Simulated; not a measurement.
Consider the following.

Be12W:
```
CELL_PARAMETERS angstrom
     -3.59747     3.59747     2.09751
      3.59747    -3.59747     2.09751
      3.59747     3.59747    -2.09751
ATOMIC_POSITIONS crystal
  Be 0.35069 0.00000 0.35069
  Be 0.64931 0.00000 0.64931
  Be 0.50000 0.50000 0.50000
  Be 0.00000 0.50000 0.00000
  Be 0.00000 0.64931 0.64931
  Be 0.00000 0.35069 0.35069
  Be 0.28966 0.50000 0.78966
  Be 0.71034 0.50000 0.21034
  Be 0.50000 0.00000 0.00000
  Be 0.00000 0.00000 0.50000
  Be 0.50000 0.28966 0.78966
  Be 0.50000 0.71034 0.21034
  W  0.00000 0.00000 0.00000
```

This is the r²SCAN-relaxed structure. Cartesian axes are those of the cell as given.

All from the unnamed program at the r²SCAN level (PAW), unless another level is named. Predict the Poisson's ratio.

0.09.

What about the elastic constants (relaxed ions, GPa)?

C11 = 416, C12 = -7.8, C13 = 40.6, C33 = 356, C44 = 168, C66 = 143.

Space group I4/mmm. The first step of the workflow began from a Materials Project structure, measured or hypothetical; the Crystallography Open Database copy checked does not list it. Its standing as an ambient phase is unchecked. The cell was relaxed with r²SCAN under the symmetry of its start; whether a distortion lowers the energy is not shown. No spin polarisation was allowed. As this level gives no gap, shear constants depend on the k-mesh and smearing (Fermi–Dirac, 0.1 eV here). Scalar-relativistic: spin–orbit coupling is off unless named, which matters more the heavier the elements.

Potentials: the later of the program's two PAW sets.
